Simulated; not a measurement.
hypothetical Ti (diamond)

```yaml
crystal:
  lattice:
    - [0.00000, 2.75949, 2.75949]
    - [2.75949, 0.00000, 2.75949]
    - [2.75949, 2.75949, 0.00000]
  atoms:
    - { symbol: Ti, position: [0.25000, 0.25000, 0.25000] }
    - { symbol: Ti, position: [0.00000, 0.00000, 0.00000] }
```

The slice is a {100} plane (indices of the conventional cell) through the point (0.250, 0.250, 0.250) (fractional), spanned by u = [100] and v = [0 1 -1] in vectors of this cell: u (3.90 Å) and v (3.90 Å, at 90° to u). It covers one period; positions are fractions (u, v).

All values below come from PBEsol (plane waves to 420 eV, PAW, scalar-relativistic). k mesh 15×15×15. Near the nuclei the fields are pseudised (PAW); where an atom keeps semicore shells as valence, they peak there. Ti is run without spin polarisation. Ti was placed on the diamond prototype; in this space group it isn't among the measured cells at hand, so it is a hypothetical phase, unless it forms under other conditions; titanium is hcp (space group No. 194) at ambient conditions and bcc (No. 229) at high temperature. Ti was relaxed with its symmetry unable to fall.

**Question.** Sketch the electrostatic potential energy of an electron, from the cell's mean on this plane as a map.

**Answer.** 
```
|xxxxxxx01334443310xxxxxx|
|xxxxxx0023444443200xxxxx|
|xxxxxx0134555554310xxxxx|
|xxxxx002455666554200xxxx|
|xxxx00245667776654200xxx|
|xx000245677777776542000x|
|000124567888888876542100|
|112345678889998887654321|
|233456788999999988765433|
|334556788999999988765543|
|444567789999999998776544|
|444567789999999998776544|
|444567789999999998776544|
|334556788999999988765543|
|233456788999999988765433|
|112345678889998887654321|
|000124567888888876542100|
|xx000245677777776542000x|
|xxxx00245667776654200xxx|
|xxxxx002455666554200xxxx|
|xxxxxx0134555554310xxxxx|
|xxxxxx0023444443200xxxxx|
|xxxxxxx01334443310xxxxxx|
|xxxxxxx01234443310xxxxxx|
```
Scale: ten equal steps from 1.00 (start of '0') to 9.68 (end of '9'), in the order '0123456789'. Values: electrostatic potential energy of an electron, from the cell's mean, in eV. The map has 24 points along u (one character each, u = 0 at the left) and 24 along v (v = 0 in the bottom row). Points within 1 Å of a nucleus are blanked (x), as the pseudised field means little there. Values under 1 eV are set to 1. The zero, the cell's mean, hangs on the PAW cores.
